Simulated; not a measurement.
Se in space group R-3m (No. 166; Se on 3b) at seven volumes, the unnamed program at the PBE+D3(BJ) level (PAW), shape and atoms relaxed at each. One row is withheld.

```
V (Å³/atom)  P (GPa)
-----------  -------
19.790          8.62
20.443          5.52
21.095          2.56
21.748          0.00
22.400             ?
23.052         -3.97
23.705         -5.52
```

Q: Fit the shown pressures and predict the withheld one.

A: P = (3/2)B₀(x^(7/2) − x^(5/2))[1 + (3/4)(B′ − 4)(x − 1)] with x = (V₀/V)^(2/3). Least squares on the six rows gives V₀ = 21.770 Å³/atom, B₀ = 76.5 GPa, B′ = 3.68. At V = 22.400, x = 0.9812 and P = -2.07 GPa. The run itself gave -2.17 GPa.

The start of the workflow was typed in or built on a structure type; the Crystallography Open Database copy checked does not list it. It is not the phase usual at ambient conditions (space group No. 152). The cell is a simple cubic one (space group Pm-3m) slightly squashed along a body diagonal, and compression squashes it further. Symmetry was held in the PBE+D3(BJ) relaxation; whether a distortion lowers the energy is not shown. The volume moved by -20 % from the start of the relaxation.

Potentials: the earlier of the program's two PAW sets.
